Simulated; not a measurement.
**Stress against strain in Hf**

```xyz
1
Lattice="0.0000 2.2200 2.2200 2.2200 0.0000 2.2200 2.2200 2.2200 0.0000" Properties=species:S:1:pos:R:3 pbc="T T T"
Hf    0.0000    0.0000    0.0000
```

The geometry is COD entry 1534929, unchecked; take it as a test cell.

Spin–orbit coupling is left out, though it moves levels of the heavy atoms by tenths of an eV or more.

Method: DFT, LDA, all-electron LAPW, scalar-relativistic.

The runs use a Γ-centred 13×13×13 k mesh, Fermi–Dirac smearing of 0.03 eV, basis error target 1 meV/atom, no spin polarisation.

The strain is applied along the Cartesian axes of the cell as listed (γ is the engineering shear, twice εxy = εyz = εzx). Fractional coordinates are held (clamped ions).

σ is the change of stress from the unstrained cell, whose pressure is -5.48 GPa (positive in compression); in σ tension is positive, so slopes are stress–strain coefficients at that pressure. In a metal the k mesh adds noise.

Only quantities that a quadratic follows smoothly over the whole series are listed; rougher ones are left out.

| γ | σxy (GPa) |
| --- | --- |
| -0.0300 | -1.91 |
| -0.0200 | -1.24 |
| 0.0000 | 0.00 |
| 0.0100 | 0.60 |
| 0.0200 | 1.20 |
| 0.0300 | 1.65 |

(1) Fit the series and read off the stiffness at zero strain.

(2) One run, at γ = -0.0100, is withheld. Predict its row.

Results:

(1) Least-squares fits y = p0 + p1 x + p2 x² to the rows give σxy (GPa): p1 = 59.8, p2 = -160. So C44 (clamped ions) = 60 GPa.

(2) The fits give -0.59; the run gave -0.59.

Timing: 7 timed runs behind this needed 9.1 to 25 s of wall time each (median 19 s), on one thread of various Arm Neoverse and Intel Xeon processors. Launch command: `dft run input.yaml --threads 1 --pin off --max-ram 3072MiB --backend cpu --events-out ev --progress --plain --runs-dir out`. The hosts were shared, and the program was a development build.
